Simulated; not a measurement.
Task: Volume from PBE minus that from HSE06 (% of the latter), each on its own relaxed cell (plane waves, PAW; no spin–orbit coupling, no Hubbard U), over 38 phases of the class «sulfides, selenides and tellurides»: what sign and size do you expect?

Result: Mean 1.6 %, median 2.1 %, mean absolute 2.1 %; eight in ten lie between 0.8 and 2.5 %, and 95 % are above zero.

Some cases that may be named, with their rank among the 38 from the lowest: MnS, nearly rock salt -4.2 % (rank 2); CaS, rock salt 0.7 % (rank 3); PbS, rock salt 2.1 % (rank 19); MgS, rock salt 2.1 % (rank 20); HgS, zinc blende 3.5 % (rank 37); HgSe, zinc blende 4.0 % (rank 38).

The phases are those computed here (of each formula those with measured values and the lowest at some level), not a balanced benchmark, and neither functional is the truth. Pairs that end in unlike spin orders or unlike minima (c/a over 6 % apart, 30 % for weakly bound crystals), magnets with 4f shells, solids of gases and phases set aside for tests are left out.

3 of the phases carry moments, in the orders computed and without U.

Spin orders computed, not proven ground states: MnS, nearly rock salt with PBE antiferromagnetic; MnS, nearly rock salt with HSE06 antiferromagnetic. All cells were relaxed under the symmetry of their starts (and spin orders); stability against distortions was not tested throughout. Cells of antiferromagnets are given as chemical subcells. Spin–orbit coupling is left out wherever it is not named.

Potentials: the later of the program's two PAW sets.

The program is a plane-wave DFT code.
